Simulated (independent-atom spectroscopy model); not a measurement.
Li₂Cr₂O₇: microprobe k-ratios

Material: Li₂Cr₂O₇, density 2.721 g/cm³ (from a DFT-relaxed cell). k-ratios are calculated against notional pure-element standards by Monte Carlo with 8000 tracks; absorption is included, secondary fluorescence is not, and H to Be give no line. Absorption of lines under 1 keV comes from tables that are poor there, so their k-ratios are uncertain by tens of per cent; lines near an edge of the matrix are ill-defined too.

Beam 10 keV at normal incidence, take-off angle 40°.

```
 line  mass share (%)  k-ratio  k / mass fraction  escaping fraction  mean depth (nm)
Cr Kα            45.2    0.384               0.85               1.00              200
 O Kα            48.7    0.487               1.00               0.74              360
```

Run: 0.34 s of CPU time on 1 thread of Intel(R) Xeon(R) Processor @ 2.60GHz (shared host), peak memory 0.87 GiB. The time includes the standards where they had not yet been cached.
